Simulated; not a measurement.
RaF₂ (fluorite structure)

Computed with an electronic-structure code (plane waves, PAW, 600 eV cutoff): PBE, scalar-relativistic, no spin polarisation, 10×10×10 k-mesh, Gaussian smearing of 0.05 eV. The datasets are the program's generated set soft_2.

```yaml
crystal:
  lattice:
    - [0.00000, 3.22110, 3.22110]
    - [3.22110, 0.00000, 3.22110]
    - [3.22110, 3.22110, 0.00000]
  atoms:
    - { symbol: Ra, position: [0.00000, 0.00000, 0.00000] }
    - { symbol: F, position: [0.25000, 0.25000, 0.25000] }
    - { symbol: F, position: [0.75000, 0.75000, 0.75000] }
```

The start was a prototype's sites filled with these elements; the Crystallography Open Database holds the compound in this structure.

The run above is the reference. The same cell was run again with other input settings; several of them aren't fit for production, so the rows show the settings' effect and aren't properties of the material.

| keys changed | outcome | ΔE (meV/atom) | P (GPa) | gap on the mesh (eV) | cell moment (μB) | largest force component (eV/Å) | SCF iterations | rough core-seconds | new warnings |
| --- | --- | --- | --- | --- | --- | --- | --- | --- | --- |
| none (reference) | converged | 0.0 | 0.0 | 5.95 | – | 0.000 | – | – | – |
| basis.ecutrho_ratio: 5 → 6; kpoints.mp_grid.grid: [10, 10, 10] → [15, 15, 15] | converged | 0.0 | 0.0 | 5.94 | – | 0.000 | 9 | 40 | – |
| kpoints.mp_grid.grid: [10, 10, 10] → [3, 3, 3]; hamiltonian.xc: "pbe" → "lda" | converged | – | -5.0 | 5.66 | – | 0.000 | 9 | 3 | – |
| kpoints.mp_grid.grid: [10, 10, 10] → [12, 12, 12]; basis.ecutwfc: 600 → "22.0 Ry" | converged | 743.7 | -0.3 | 5.94 | – | 0.000 | 9 | 9 | cutoff below recommended |
| scf.mixing.preconditioner: "resta"; kpoints.mp_grid.grid: [10, 10, 10] → [3, 3, 3]; scf.mixing.algorithm: "broyden"; scf.mixing.beta: 0.1; scf.mixing.ndim: 16 | converged | 0.2 | 0.0 | 6.00 | – | 0.000 | 13 | 4 | – |
| basis.ecutrho_ratio: 5 → 9 | converged | 0.0 | 0.0 | 5.95 | – | 0.000 | 9 | 19 | – |
| scf.lower_state_search: "off"; scf.eigensolver.kind: "davidson" | converged | 0.0 | 0.0 | 5.95 | – | 0.000 | 10 | 17 | – |

ΔE is the energy with the smearing extrapolated to zero. It is left out where the change alters the Hamiltonian or the spin treatment. The varied runs start from atomic densities (corrected by the program's trained start where that serves), with the default search for lower states unless a row changes it.

What happens with these changes: hamiltonian.xc: "pbe" → "r2scan"?

outcome converged, P (GPa) -1.3, gap on the mesh (eV) 6.54, largest force component (eV/Å) 0.000, SCF iterations 9, rough core-seconds 30.

1 further run (cut off, refused for memory, with changed atoms or starts, or in doubt) is left out.

Of the reference: Kohn–Sham gaps of semilocal functionals lie under measured ones, often by a third or more. Spin–orbit coupling, which matters for such heavy elements, is left out. The relaxed cell is 4 % larger in volume than the cell of this structure in the Crystallography Open Database (21.52 Å³/atom, 1963).
